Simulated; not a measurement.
## AlIn5N6: balancing the decomposition

Computed with DFT PBE, scalar-relativistic, plane waves, PAW. Settings: cutoff 420 eV, Γ-centred meshes spaced at most about 0.3 Å⁻¹, and about 0.25 Å⁻¹ or finer for metals (2π included), Gaussian smearing. No spin polarisation.

The zero of energy is the elements' standard structures at the same level (N₂ as a molecule); no fitted shifts are applied.

These are static total energies at zero pressure.

A trial structure of AlIn5N6 (reached from: Al and In ordered on rock salt sites; relaxed: space group P4/mmm (No. 123), a = 3.278 Å, c = 13.837 Å) has a formation energy of 0.181 eV/atom. At its composition the lowest mixture among the elements and 5 reference phases computed alike (others may be missing) consists of these:

| phase | source | ΔE_f (eV/atom) |
| --- | --- | --- |
| In (solid) | element | -0.002 |
| N2 (gas) | element | 0.000 |
| AlN (P6_3mc) | COD | -1.368 |

The lowest database cell of In (-0.002) lies slightly below the reference, hence the non-zero entry.

Question: Write the balanced decomposition and find its energy per atom, per formula unit and per mole of formula units.

Answer: Balancing Al, In and N gives 2 AlIn5N6 → 10 In + 5 N2 + 2 AlN. The left side holds 24 atoms, and the products take 10/24 (In), 10/24 (N2) and 4/24 (AlN) of them. The mixture therefore lies at 10/24 × (-0.002) + 10/24 × (0.000) + 4/24 × (-1.368) = -0.229 eV/atom. The reaction energy is -0.229 − (0.181) = -0.410 eV/atom. Times 12 atoms that is -4.920 eV per AlIn5N6, and times 96.485 it is -475 kJ per mole of AlIn5N6. Decomposition is downhill, so the trial structure is unstable against this mixture. Entropy of the gas would favour the products further at finite temperature.
